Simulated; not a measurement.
KNbO3:
Space group Pm-3m (No. 221); a = b = c = 3.987 Å, α = β = γ = 90.00°

```tsv
atom	site	symmetry	x	y	z
K	1a	m-3m	0.0000	0.0000	0.0000
Nb	1b	m-3m	0.5000	0.5000	0.5000
O	3c	4/mm.m	0.0000	0.5000	0.5000
```

Relaxed with PBEsol.

**Question.** Which orbitals make up the states near the band edges in PBEsol (plane waves, PAW)?

**Answer.** Top 1 eV of the valence band: O 2p 97 %. Bottom 1 eV of the conduction band: Nb 4d 86 %, O 2p 12 %. Projections are on Löwdin-orthogonalised atomic valence shells; empty p or d shells of many metals are not among them.

**Question.** Tabulate the density of states.

**Answer.** States/eV per cell of 5 atoms, in 0.25 eV bins, energy from the valence-band maximum.

```
E (eV)  total  O 2p  Nb 4d  O 2s
------  -----  ----  -----  ----
-7.88    0.00  0.00   0.00  0.00
-7.63    0.00  0.00   0.00  0.00
-7.38    0.00  0.00   0.00  0.00
-7.13    0.00  0.00   0.00  0.00
-6.88    0.00  0.00   0.00  0.00
-6.63    0.00  0.00   0.00  0.00
-6.38    0.00  0.00   0.00  0.00
-6.13    0.00  0.00   0.00  0.00
-5.88    0.00  0.00   0.00  0.00
-5.63    0.00  0.00   0.00  0.00
-5.38    0.83  0.49   0.33  0.00
-5.13    2.74  1.71   0.89  0.02
-4.88    1.98  1.30   0.54  0.03
-4.63    1.72  1.17   0.40  0.03
-4.38    2.11  1.42   0.53  0.03
-4.13    2.98  1.99   0.78  0.03
-3.88    3.39  2.28   0.88  0.04
-3.63    3.49  2.38   0.86  0.04
-3.38    3.56  2.47   0.87  0.03
-3.13    4.08  2.91   0.95  0.04
-2.88    5.47  3.98   1.24  0.04
-2.63    4.27  3.28   0.79  0.03
-2.38    3.59  2.99   0.41  0.02
-2.13    2.00  1.68   0.22  0.02
-1.88    1.87  1.60   0.15  0.02
-1.63    3.18  2.83   0.14  0.03
-1.38    4.77  4.41   0.14  0.03
-1.13    6.84  6.40   0.20  0.04
-0.88    5.62  5.36   0.10  0.02
-0.63    2.87  2.79   0.02  0.00
-0.38    2.56  2.52   0.01  0.00
-0.13    2.08  2.07   0.00  0.00
0.12     0.00  0.00   0.00  0.00
0.37     0.00  0.00   0.00  0.00
0.62     0.00  0.00   0.00  0.00
0.87     0.00  0.00   0.00  0.00
1.12     0.00  0.00   0.00  0.00
1.37     0.00  0.00   0.00  0.00
1.62     0.17  0.01   0.16  0.00
1.87     0.72  0.06   0.66  0.00
2.12     0.72  0.09   0.62  0.00
2.37     0.87  0.14   0.72  0.00
2.62     1.04  0.20   0.81  0.00
2.87     1.11  0.24   0.84  0.00
3.12     1.28  0.31   0.93  0.00
3.37     1.57  0.41   1.10  0.00
3.62     1.77  0.49   1.20  0.00
3.87     2.31  0.68   1.52  0.00
4.12     3.62  1.12   2.33  0.00
4.37     3.23  1.01   2.00  0.00
4.62     2.08  0.65   1.23  0.00
4.87     1.62  0.51   0.92  0.00
5.12     1.37  0.45   0.75  0.00
5.37     0.53  0.18   0.29  0.00
5.62     0.28  0.01   0.19  0.06
5.87     0.66  0.03   0.45  0.13
6.12     0.71  0.05   0.48  0.14
6.37     0.81  0.07   0.53  0.15
```

This is a known high-temperature phase of the composition, computed here at zero pressure and temperature. The PBEsol relaxation kept the symmetry of its start; whether a distortion lowers the energy is not shown. The run is not spin-polarised. Spin–orbit coupling is left out wherever it is not named.

Potentials: the later of the program's two PAW sets.
